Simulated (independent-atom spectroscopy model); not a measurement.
**Angle-resolved photoemission from 2.7 nm InSb on MgO**

Calculated: angle-resolved photoelectron peak ratio of a uniform film on a substrate, with effective attenuation lengths from TPP-2M inelastic mean free paths (nominal band gaps) corrected for elastic scattering by the single-scattering albedo, Dirac-Hartree-Slater cross sections, magic-angle geometry in the dipole approximation. Angles are from the surface normal. Film InSb (5.26 g/cm³) on MgO (3.58 g/cm³), photon energy 9251.7 eV, peaks Sb 2p3/2 (film) and Mg 1s (substrate).

Attenuation lengths: 8.65 nm for the film peak in the film, 12.8 nm for the substrate peak in the film and 12.8 nm in the substrate.

The ratio is R = R∞·[1 − exp(−d/(L_f cos θ))]/exp(−d/(L_s cos θ)), with L_f and L_s the first two lengths and R∞ = 2.262 the ratio of the bulk signals, which holds the third.

```
emission angle (°)  film/substrate ratio
                 0                 0.749
                10                 0.761
                20                 0.800
                30                 0.873
                40                 0.997
                45                  1.09
                50                  1.21
                55                  1.37
```
